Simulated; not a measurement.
In plane-wave PAW PBE, YTiGe in the tetragonal phase (P4/nmm; Y on 2c, Ti on 2a, Ge on 2c) relaxes to a = 4.062 Å, c = 7.688 Å. Against the elements it lies at -0.72 eV/atom, with no fitted shifts.

Electronic character: metallic (no gap). The magnetic state found is ferrimagnetic. The net moment is 0.08 μB per atom.

The workflow started from a Materials Project entry (that database holds measured and hypothetical structures alike); the Crystallography Open Database files this formula in space group No. 129, but the cells were not matched. Whether it is the stable phase at ambient conditions was not checked. Symmetry was held in the PBE relaxation, as lowered by the spin order; its stability against distortions is not shown here. Spin order of the final state: ferrimagnetic, the only order run, not a proven ground state. The references are the lowest solids computed at this level, not always the standard phases. Scalar-relativistic: spin–orbit coupling is off unless named, which matters more the heavier the elements.

Potentials: the earlier of the program's two PAW sets.
